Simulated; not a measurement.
InGaP₂ (R3m), relaxed and computed with several functionals (plane waves, PAW).

| functional | a (Å) | c (Å) | V (Å³/atom) | gap (eV) | B₀ by P(V) fit (GPa) |
|---|---|---|---|---|---|
| PBEsol | 3.999 | 19.682 | 22.72 | 0.66 | 73.2 |
| LDA | 3.964 | 19.512 | 22.13 | 0.68 | 77.8 |
| r²SCAN | 4.014 | 19.762 | 22.98 | 1.09 | 75.1 |
| HSE06 | 4.018 | 19.755 | 23.02 | 1.48 | 76.1 |

Standing as an ambient phase not checked: InGaP2, R3m (In on 3a, Ga on 3a, P on 3a, P on 3a). Perhaps ordered models of mixed-site phases: InGaP2, R3m (In on 3a, Ga on 3a, P on 3a, P on 3a). All cells were relaxed under the symmetry of their starts (and spin orders); stability against distortions was not tested throughout. Scalar-relativistic: spin–orbit coupling is off unless named, which matters more the heavier the elements.

Potentials: the later of the program's two PAW sets.

The program is a plane-wave DFT code.
